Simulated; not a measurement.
## How far is this Ga₂PtS₄ from the hull?

The calculation used an electronic-structure code, DFT PBE, scalar-relativistic, plane waves, PAW. All cells share a 420 eV cutoff and Γ-centred k meshes spaced about 0.3 Å⁻¹ or finer (0.25 for metals, 2π included). No spin polarisation.

The zero of energy is the elements' standard structures at the same level; no fitted shifts are applied.

All energies are static (0 K, no zero-point motion). Weakly bound directions are ill-defined at this level, which has no dispersion term (Ga2PtS4 P3m1). These runs have no spin–orbit coupling, which can matter for Pt. The reference form of S is held partly by dispersion forces, which this level lacks.

The competitors are the elements and 12 reference phases of this chemical system (from databases or known types, among them Ga2Pt, Ga2S3, Ga3Pt2, Ga3Pt5, Ga5Pt, Ga7Pt3, GaPt, GaPt2), relaxed at the same level; other known phases may be missing.

The candidate was reached from: a cell proposed by chemical analogy.

Space group P3m1 (No. 156). a = 3.602 Å, b = 3.602 Å, c = 15.123 Å, α = 90.00°, β = 90.00°, γ = 120.00°
```csv
atom,site,symmetry,x,y,z
Ga,1b,3m.,0.3333,0.6667,0.4183
Ga,1b,3m.,0.3333,0.6667,0.5817
Pt,1a,3m.,0.0000,0.0000,0.0000
S,1c,3m.,0.6667,0.3333,0.9197
S,1b,3m.,0.3333,0.6667,0.0803
S,1a,3m.,0.0000,0.0000,0.3458
S,1a,3m.,0.0000,0.0000,0.6542
```

Problem. Is it stable, and against what?

Solution. Not stable. Its formation energy is -0.537 eV/atom. The lowest competing mixture at this composition is this:

```csv
phase,space group,source,share of atoms,ΔE_f (eV/atom)
Ga2S3,Cc (No. 9),COD,0.7143,-0.671
PtS,P4_2/mmc (No. 131),Materials Project,0.2857,-0.436
```

The mixture lies at -0.604 eV/atom, and the candidate lies 67 meV/atom above it (68 meV/atom from unrounded values). The candidate matches no cell in the subsets of the Crystallography Open Database and the Materials Project at hand. It is metastable at best. Phonons aren't part of this comparison.
